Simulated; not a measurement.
Input:

Input:
```yaml
crystal:
  lattice:
    - [2.9327113421, 0.0, 0.0]
    - [-1.466355671, 2.5398025242, 0.0]
    - [0.0, 0.0, 41.0]
  periodic: [true, true, false]
  atoms:
    - { symbol: N, position: [0.3333333333, 0.6666666667, 0.4108281116] }
    - { symbol: Ge, position: [0.6666666667, 0.3333333333, 0.4253259544] }
    - { symbol: N, position: [0.6666666667, 0.3333333333, 0.4704853051] }
    - { symbol: Mo, position: [0.0, 0.0, 0.5] }
    - { symbol: N, position: [0.6666666667, 0.3333333333, 0.5295146949] }
    - { symbol: Ge, position: [0.6666666667, 0.3333333333, 0.5746740456] }
    - { symbol: N, position: [0.3333333333, 0.6666666667, 0.5891718884] }
kpoints:
  mp_grid: { grid: [18, 18, 1] }
hamiltonian:
  xc: r2scan
  dispersion: d4
  pseudopotentials: { kind: paw }
scf:
  occupations: { method: gaussian, width: 0.005 }
relax:
  f_tol: 0.005
  max_steps: 150
output:
  eigenvalues: true
  stress: true
  write_potential: true
  volumetric_format: []
```

Output (shortened):

```
WARN output.stress: scf.convergence.dr2_threshold = 2.5e-8 eV (the default of a walk held to its f_tol) is looser than the 7e-10 eV advised for a printed …
Pseudopotential: N, paw, valence charge 5
Pseudopotential: Ge, paw, valence charge 14
Pseudopotential: Mo, paw, valence charge 14
Functional definition: r2SCAN
Crystal: 7 atoms, lattice volume = 305.389 Å³
Basis set: ecut = 500 eV, 7841 PW (Γ), exchange–correlation on 96×96×1200 points (64 copies of the dense FFT grid, shifted against one another)
Bands: 38, of which v1, the nominal top of the filled ones, is band 31 counted from 1 (30 counted from 0)
Symmetry: 12 space group operations
Space group: P-6m2 (ITA 187), of the structure as read, at distance tolerance 6.7e-5 Å
k-points: 37 of 324 (time reversal used)
SCF 1 converged in 8 iterations: F = -15115.615073 eV  dr2 = 8.19e-8
relax step   1: F+E_penalty+E_count = -15115.61507326 eV  Δ(F+E_penalty+E_count) = +0.000e0 eV  max|allowed force component| = 5.076e-1 eV/Å  Δτ_max = 0.0000 Å  (8 SCF iters, dr2 threshold 6.25e-7 eV, accepted)
Crystal: 7 atoms, lattice volume = 305.389 Å³
SCF 2 converged in 6 iterations: F = -15115.633572 eV  dr2 = 6.04e-6
relax step   2: F+E_penalty+E_count = -15115.63357207 eV  Δ(F+E_penalty+E_count) = -1.850e-2 eV  max|allowed force component| = 2.954e-1 eV/Å  Δτ_max = 0.0367 Å  (6 SCF iters, dr2 threshold 1.61e-5 eV, accepted)
Crystal: 7 atoms, lattice volume = 305.389 Å³
SCF 3 converged in 6 iterations: F = -15115.637904 eV  dr2 = 5.06e-7
relax step   3: F+E_penalty+E_count = -15115.63790364 eV  Δ(F+E_penalty+E_count) = -4.332e-3 eV  max|allowed force component| = 7.730e-2 eV/Å  Δτ_max = 0.0098 Å  (6 SCF iters, dr2 threshold 5.45e-6 eV, accepted)
Crystal: 7 atoms, lattice volume = 305.389 Å³
SCF 4 converged in 6 iterations: F = -15115.638091 eV  dr2 = 8.07e-8
relax step   4: F+E_penalty+E_count = -15115.63809125 eV  Δ(F+E_penalty+E_count) = -1.876e-4 eV  max|allowed force component| = 3.234e-2 eV/Å  Δτ_max = 0.0053 Å  (6 SCF iters, dr2 threshold 4.09e-7 eV, accepted)
Crystal: 7 atoms, lattice volume = 305.389 Å³
SCF 5 converged in 6 iterations: F = -15115.638139 eV  dr2 = 6.09e-9
relax step   5: F+E_penalty+E_count = -15115.63813876 eV  Δ(F+E_penalty+E_count) = -4.751e-5 eV  max|allowed force component| = 2.103e-4 eV/Å  Δτ_max = 0.0019 Å  (6 SCF iters, accepted)
Crystal: 7 atoms, lattice volume = 305.389 Å³
SCF 6 converged in 2 iterations: F = -15115.638139 eV  dr2 = 2.25e-9
WARN: The output density's exchange-correlation potential varies sharply where the density is thin …
SCF converged after 2 iterations
Free energy (F): -15115.638139 eV
Harris-Foulkes:  -15115.638139 eV  (|F-HF|=4.27e-10)
Internal energy: -15115.638139 eV  (E = F + TS)
E sigma→0 (E₀):  -15115.638139 eV
Fermi energy:    -5.016604 eV
--- Per-component energies (eV) ---
  E_band       = -1490.855189
  E_kinetic    = 1196.553390
  E_local      = -343193.855586  (includes V_loc(G=0)·N_el)
  E_nonlocal   = 1173.387966
  E_hartree    = 170455.505992
  E_xc         = -557.967498
  E_vxc        = -733.969514  (∫ρ·V_xc dr)
  E_paw        = -7809.435558  (= ΣΔE_a)
  E_vpaw       = -888.073907  (= ΣTr[D̂ρ^β])
  E_aug_tail   = 0.000142  (compensation charges beyond the density's cutoff)
  E_vtau       = 44.084453  (kinetic-family band-sum trace: ∫τ·v_τ [+ j·A + Jᵃ·Aᵃ] dr)
  E_ewald      = 163623.448956
  E_disp       = -0.764949  (pairwise vdW)
  E_core_change = -2.510994  (= ΣΔE_core)
  E_smearing   =  0.000000  (= −TS)
  E_closure    =  0.000000  (closes the sum)
  Σ components = -15115.638139   (vs F -15115.638139, Δ=0.00e0)
--- Forces (eV/Å), atoms counted from 1 ---
  atom   1  N      0.00000000     0.00000000    -0.00007083
  atom   2  Ge     0.00000000     0.00000000    -0.00010963
  atom   3  N      0.00000000     0.00000000     0.00001424
  atom   4  Mo     0.00000000     0.00000000     0.00000000
  atom   5  N      0.00000000     0.00000000    -0.00001424
  atom   6  Ge     0.00000000     0.00000000     0.00010963
  atom   7  N      0.00000000     0.00000000     0.00007083
  max |Σ_I F_I| component: 3.52e-16 eV/Å
--- 2D stress c σ (N/m, compression-positive) ---
       13.858179       0.000000       0.000000
        0.000000      13.858179       0.000000
        0.000000       0.000000       0.000000
  P = ½ c Tr σ = 13.8582 N/m
--- Band table (eV; the first three rows and the last of 37) ---
  k-point 0: bands = ["-69.2603", "-42.6011", "-42.2375", "-42.2375", "-31.9358", "-31.9338", "-31.8816", "-31.8816", "-31.8815", "-31.8815", "-31.6469", "-31.6469", "-31.6469", "-31.6469", "-25.7548", "-25.6652", "-22.8390", "-21.3669", "-14.9897", …
  k-point 1: bands = ["-69.2569", "-42.5953", "-42.2657", "-42.2435", "-31.9394", "-31.9377", "-31.8772", "-31.8770", "-31.8770", "-31.8769", "-31.6493", "-31.6493", "-31.6472", "-31.6471", "-25.6977", "-25.6099", "-22.7936", "-21.3621", "-14.9378", …
  k-point 2: bands = ["-69.2469", "-42.5787", "-42.3464", "-42.2607", "-31.9500", "-31.9489", "-31.8647", "-31.8641", "-31.8640", "-31.8639", "-31.6560", "-31.6560", "-31.6478", "-31.6477", "-25.5277", "-25.4450", "-22.6631", "-21.3493", "-14.7948", …
  k-point 36: bands = ["-69.1303", "-42.9151", "-42.7886", "-42.3820", "-32.0110", "-32.0110", "-31.7786", "-31.7784", "-31.7524", "-31.7513", "-31.6834", "-31.6833", "-31.6819", "-31.6818", "-22.0279", "-22.0267", "-21.6375", "-21.5438", "-15.9612", …
  ° read free of the cell's end (the report's vacuum.weakly_bound_levels)
--- Relaxed structure (5 steps of the walk, 5 accepted, 0 SCFs on fresh bases) ---
  F+E_penalty+E_count = -15115.63813876 eV   max|allowed force component| = 2.103e-4 eV/Å
  cell:  # Å, volume = 305.3888 Å³
    - [2.932711342085361, -2.8867518470152656e-11, 0.0]
    - [-1.4663556710176806, 2.539802524227112, 0.0]
    - [0.0, 0.0, 41.0]
  atoms:
    - { symbol: N, position: [0.3333333333333333, 0.6666666666666666, 0.4097053885114961] }
    - { symbol: Ge, position: [0.6666666666666666, 0.33333333333333326, 0.42504658002484136] }
    - { symbol: N, position: [0.6666666666666666, 0.33333333333333326, 0.47011502849462883] }
    - { symbol: Mo, position: [-5.286776307823468e-17, -4.758098676895718e-17, 0.5] }
    - { symbol: N, position: [0.6666666666666666, 0.33333333333333326, 0.5298849715053712] }
    - { symbol: Ge, position: [0.6666666666666666, 0.33333333333333326, 0.5749534199751587] }
    - { symbol: N, position: [0.3333333333333333, 0.6666666666666666, 0.5902946114885039] }
```

Cost: around 6 core-minutes (rough) on shared cores.

This run is a variant of the relaxed cell: strain -2 % along x, -2 % along y, atoms relaxed.

The layer was typed in or built on a layer type; whether it exists free-standing was not checked. The strained cell keeps its size and symmetry.

Potentials: the later of the program's two PAW sets.

The program is a plane-wave DFT code.
